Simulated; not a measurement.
CdH2O2 in space group P-3m1 (No. 164; Cd on 1a, H on 2d, O on 2d), PBE (plane waves, PAW). The conduction-band minimum lies at Γ, with 1 equivalent valley. Second derivatives d²E/dk² of the lowest band at one valley (eV·Å²), along Cartesian directions:

```json
[
 {"direction": "[100]", "d²E/dk²": "26.90"},
 {"direction": "[010]", "d²E/dk²": "26.90"},
 {"direction": "[001]", "d²E/dk²": "16.31"},
 {"direction": "[110]", "d²E/dk²": "26.90"},
 {"direction": "[101]", "d²E/dk²": "21.60"},
 {"direction": "[011]", "d²E/dk²": "21.60"}
]
```

Find the principal effective masses, the density-of-states mass and the conductivity mass.

Off-diagonal terms follow from H_xy = H[110] − (H_xx + H_yy)/2, and m*/mₑ = 7.620 eV·Å² over each eigenvalue: 0.28, 0.28, 0.47. One valley's DOS mass (m₁m₂m₃)^(1/3) = 0.33, conductivity mass 3/(Σ 1/mᵢ) = 0.33 mₑ.

What effective density of states Nc follows at 300 K for parabolic valleys?

Nc = 2.509e19 × 1 × (0.33)^(3/2) ≈ 4.8e18 cm⁻³.

The workflow started from a Materials Project entry (that database holds measured and hypothetical structures alike); the Crystallography Open Database copy checked does not list it. Whether it is the stable phase at ambient conditions was not checked. The PBE relaxation kept the symmetry of its start; whether a distortion lowers the energy is not shown. A crystal of weakly bound layers computed without a dispersion correction: the cell and the soft elastic constants depend strongly on that. Spin–orbit coupling is left out wherever it is not named.

Potentials: the later of the program's two PAW sets.

Edges and masses are those of Kohn–Sham bands, whose gap is no quasiparticle gap.
